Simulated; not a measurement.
Notes on HfNi₅

```
CELL_PARAMETERS angstrom
4.72892 0.00000 0.00000
-2.36446 4.09536 0.00000
0.00000 0.00000 3.88118
ATOMIC_POSITIONS crystal
Ni 0.50000 0.00000 0.50000
Ni 0.50000 0.50000 0.50000
Ni 0.00000 0.50000 0.50000
Hf 0.00000 0.00000 0.00000
Ni 0.33330 0.66670 0.00000
Ni 0.66660 0.33330 0.00000
```

Method: r2SCAN, no spin polarisation; PAW, plane waves to 500 eV, 8×8×9 Γ-centred mesh, fermi-dirac occupations (width 0.1 eV), atoms fixed.

(1) What is the formation energy?

(2) How is the charge shared?

(3) Metal or insulator?

(4) Is the cell too large or too small?

Origin: a known structure type with other elements, at an estimated volume, so it need not be a known compound. Caveats: no spin polarisation, so a magnetic state may lie lower.

Results:

(1) -0.25 eV an atom against the elements' usual phases (free molecules for gases, crystals otherwise, with no correction for O₂ or N₂), so it is bound against them; other compounds may still compete. Relaxing would lower it.

(2) Bader charges in e: Hf +1.81, Ni -0.43 to -0.32. In the mean Hf gives up most and Ni takes most.

(3) It is a metal, with about 7.4 states/eV a cell as the mean within 0.25 eV of the Fermi level, mostly Ni d (85 %).

(4) The pressure is -3.1 GPa (compression positive), so with the atoms held at these fractions the cell would first shrink. The principal stresses -4.8, -4.8, 0.1 GPa differ, so its shape would change too.

The run behind this (6 atoms in its input) needed 2.1 min (wall time) on one thread (processor not recorded). The program was a development build.
